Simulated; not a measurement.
Cd$_{5}$Te$_{4}$S in space group R3m (No. 160; Pearson symbol hR10), plane-wave PAW PBE, all energies at zero smearing, with the estimated change up to a 700 eV cutoff added, with one set of potentials and settings (totals compare only within such a set). Cell of 10 atoms (5 Cd, 4 Te, 1 S): -70098.900 eV.

| element | reference phase | E (eV/atom) |
|---|---|---|
| Cd | P6_3/mmc, 2 atoms in the cell | -8254.4547 |
| Te | P3_221, 3 atoms in the cell | -6979.9590 |
| S | Fddd, 32 atoms in the cell | -902.0599 |

Formation energy per atom, worked out: (-70098.900 − 5×(-8254.4547) − 4×(-6979.9590) − 1×(-902.0599))/10 = -0.473 eV/atom (-46 kJ per mol of atoms), at 0 K, without zero-point energy or fitted corrections.

The workflow started from a Materials Project entry (that database holds measured and hypothetical structures alike); the Crystallography Open Database copy checked does not list it. Its standing as an ambient phase is unchecked. The PBE relaxation kept the symmetry of its start; whether a distortion lowers the energy is not shown. The references are the lowest solids computed at this level, not always the standard phases. Spin–orbit coupling is left out wherever it is not named.

Potentials: the later of the program's two PAW sets.
